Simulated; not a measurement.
# HfBiO4 (Fmmm)

The calculation used DFT PBE, scalar-relativistic, plane waves, PAW.

Plane waves to 420 eV, a k mesh through Γ of 10×10×10 on the computed 6-atom cell and Gaussian smearing (0.10 eV); no spin polarisation.

The structure is relaxed at this level of theory with its symmetry kept, and needn't be the ground state of this composition.

```yaml
crystal:
  lattice:
    - [0.00000, 3.91344, 4.11146]
    - [3.24016, 0.00000, 4.11146]
    - [3.24016, 3.91344, 0.00000]
  atoms:
    - { symbol: Hf, position: [0.50000, 0.50000, 0.50000] }
    - { symbol: Bi, position: [0.00000, 0.00000, 0.00000] }
    - { symbol: O, position: [0.73437, 0.73437, 0.26563] }
    - { symbol: O, position: [0.26563, 0.26563, 0.73437] }
    - { symbol: O, position: [0.00000, 0.50000, 0.50000] }
    - { symbol: O, position: [0.50000, 0.00000, 0.00000] }
```

| Quantity | Value |
| --- | --- |
| Space group | Fmmm (No. 69) |
| Volume per atom | 17.38 Å³ |
| Formation energy from the elements' standard states (uncorrected) | -0.221 eV/atom |
| Kohn–Sham band gap | none (metal) |
| Density of states at the Fermi level | 1.8 states/eV per cell |
| Orbital (Löwdin) character within 0.5 eV of the Fermi level | O 2p 68 %, Bi 6p 17 %, Hf 5d 10 % |
| Bader charge by site (e) | Hf (1 in the cell) 2.18, Bi (1 in the cell) 0.91, O (2 in the cell) -0.85, O (2 in the cell) -0.70 |

Spin-orbit coupling is left out, which matters for the bands of heavy elements.

Another cell of HfBiO4 relaxed alike, in P4/mmm, lies 1.87 eV/atom lower, so this cell isn't the stable form at this level.

The cell was found from a structure generator's guess, not taken from experiment. Löwdin shares on free-atom orbitals overweight diffuse shells.

Wall-clock times with 6 atoms in the input, where recorded: PBE single point, 6 min; PBE cell relaxation (2 runs), 3.1 to 9.1 min each. They ran on one thread of Intel Xeon at 2.5 GHz (Skylake/Cascade Lake). Launch command: `dft run input.yaml --threads 1 --pin off --max-ram 2560MiB --backend cpu --events-out ev --progress --plain --runs-dir out`. This isn't a like-for-like benchmark. The hosts were shared with other jobs. The program was a development build.
